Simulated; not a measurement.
**PrWCl2: competing structures**

Theory: DFT PBE, scalar-relativistic, plane waves, PAW, and for the lanthanide a 4f-in-core norm-conserving potential. All cells share a 660 eV cutoff and Γ-centred k meshes spaced at most about 0.3 Å⁻¹ (about 0.25 or finer for metals, 2π included). Spin is collinear in cells that carry moments; the others ran without spin or lost their moments.

Formation energies are uncorrected and refer to the elements' standard structures at the same level (Cl₂ as a molecule).

These are static total energies at zero pressure. Larger cells and other orderings weren't all tried, so the list isn't exhaustive. These runs have no spin–orbit coupling, which can matter for W. In P4/mmm at 20.0 Å³/atom, P6/mmm at 26.3 Å³/atom an odd number of valence electrons (the lanthanide is held trivalent, its 4f shell in the core) allows no gap without spin; another valence of the lanthanide, a larger cell or a magnetic state could open one. A magnetic state wasn't ruled out in cells without spin, among them P4/mmm at 20.0 Å³/atom, P6/mmm at 26.3 Å³/atom. Another magnetic order may lie lower.

Invented guesses were relaxed alike, and ends that match in structure, energy and magnetic state were merged. ΔE counts from the first row. Coordination counts Cl atoms around Pr and W (those within 1.25 times the shortest such distance or 1.15 times the sum of covalent radii, 1.27 where that leaves under three; the shortest distance is added where it exceeds 1.18 times the sum of covalent radii). The ends were matched against large subsets of the Crystallography Open Database and the Materials Project, so a missing match doesn't prove that a structure is unreported.

```
#           reached from  type and space group  atoms  Å³/atom           coordination  ΔE (meV/atom)  gap on mesh (eV)           moments  in databases
1   SrFeO2 type (P4/mmm)      P4/mmm (No. 123)      4     20.0              Pr 8, W 4              0              0.00              none      no match
2  CrCoPt2 type (P4/mmm)      P4/mmm (No. 123)      4     21.6              Pr 8, W 8            172              0.00  parallel, 2.2 μB      no match
3            random cell      P4/mmm (No. 123)      4     24.0              Pr 4, W 4            183              0.00  parallel, 1.9 μB      no match
4            random cell      P6/mmm (No. 191)      4     36.9  Pr 6, W 12 from 4.4 Å            310              0.00  parallel, 3.6 μB      no match
5            random cell      P6/mmm (No. 191)      4     26.3  Pr 12 from 3.9 Å, W 6            568              0.00              none      no match
```

The lowest: Space group P4/mmm (No. 123), tetragonal, a = 4.922 Å, c = 3.307 Å. Pr has 8 Cl at 2.96 Å, 2 Pr at 3.31 Å and 8 W at 3.85 Å; W has 4 Cl at 2.46 Å, 2 W at 3.31 Å and 8 Pr at 3.85 Å; Cl has 2 W at 2.46 Å and 4 Pr at 2.96 Å. Its energy over the elements is +0.04 eV/atom. It can't be a ground state, since the elements alone are lower. An observed structure of this formula, if there is one, may be missing.

```
Pr W Cl
1.0
     4.92215    0.00000    0.00000
     0.00000    4.92215    0.00000
     0.00000    0.00000    3.30658
Pr W Cl
1 1 2
Direct
  0.50000 0.50000 0.50000
  0.00000 0.00000 0.00000
  0.50000 0.00000 0.00000
  0.00000 0.50000 0.00000
```

The second: Space group P4/mmm (No. 123), tetragonal, a = 4.524 Å, c = 4.226 Å. Pr is surrounded by 8 Cl at 3.10 Å and 4 W at 3.20 Å; W is surrounded by 8 Cl at 3.10 Å and 4 Pr at 3.20 Å; Cl has 4 Pr at 3.10 Å, 4 W at 3.10 Å and 4 Cl at 3.20 Å. Counting Cl atoms around Pr and W, the first has Pr 8, W 4 and the second has Pr 8, W 8. Cells relaxed within their symmetry can be saddle points.

```cif
data_structure
_symmetry_space_group_name_H-M 'P 1'
_symmetry_Int_Tables_number 1
_cell_length_a 4.5242
_cell_length_b 4.5242
_cell_length_c 4.2256
_cell_angle_alpha 90.000
_cell_angle_beta 90.000
_cell_angle_gamma 90.000
_cell_volume 86.49
loop_
_atom_site_label
_atom_site_type_symbol
_atom_site_fract_x
_atom_site_fract_y
_atom_site_fract_z
_atom_site_occupancy
Pr1 Pr 0.00000 0.00000 0.00000 1
W1 W 0.50000 0.50000 0.00000 1
Cl1 Cl 0.50000 0.00000 0.50000 1
Cl2 Cl 0.00000 0.50000 0.50000 1
```

Some candidate types were left out of the draw beforehand, so a known form may be missing.

The lanthanide is trivalent by construction, without f bands, f moments or other valences. The reference runs of the other elements, and any phases without the lanthanide, used 420 eV, which shifts energies against them by under 10 meV/atom. The lanthanide's reference is the lowest of its hcp, dhcp and fcc cells.
